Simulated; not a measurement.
Method: PBE+U (U_eff = 6 eV on X's open shell), scalar-relativistic; collinear spin; PAW, 420 eV, Γ-centred 8×8×8 mesh, 0.05 eV Gaussian smearing; PAW files: the program's generated set soft_2.

A compound XMn has these computed properties.

```json
{
 "Space group": "Pm-3m (No. 221)",
 "Conventional cell": "a = 3.760 Å, b = 3.760 Å, c = 3.760 Å, α = 90.00°, β = 90.00°, γ = 90.00°",
 "Volume": "26.57 Å³/atom",
 "Band gap": "zero (metallic)",
 "Density of states at the Fermi level": "1.2 states/(eV·atom)",
 "Magnetic state": "ferrimagnetic",
 "Site spin moments": "X 7.07; Mn -3.96 μB",
 "Spin moment of the cell": "3.56 μB",
 "Bader charges": "X 0.76; Mn -0.76 e",
 "f electrons (orthogonalised atomic orbitals)": "X 6.95",
 "Bulk modulus (Birch–Murnaghan)": "24 GPa"
}
```

Sites: X on 1a, Mn on 1b.

Problem. Which element is X?
A. Pm
B. Eu
C. Sm
D. Tb

Solution. B. X is Eu, so the compound is EuMn.

The start was a prototype's sites filled with these elements, not a measured cell.

Open d and f shells can converge to several self-consistent states; this is the one that the run reached. For elements this heavy, spin–orbit coupling would shift levels and gaps; it isn't included here. Site moments are of spin, integrated over atomic spheres.

Timing: 8 of the runs behind this (inputs of 2 atoms) took 5.2 to 15 s of wall time each (median 5.6 s), on 2 threads of Arm Neoverse V2. Launch command: `dft run input.yaml --threads 2 --pin off --max-ram 2662MiB --backend cpu --events-out ev --progress --plain --runs-dir out`. The hosts were shared, and the program was a development build.
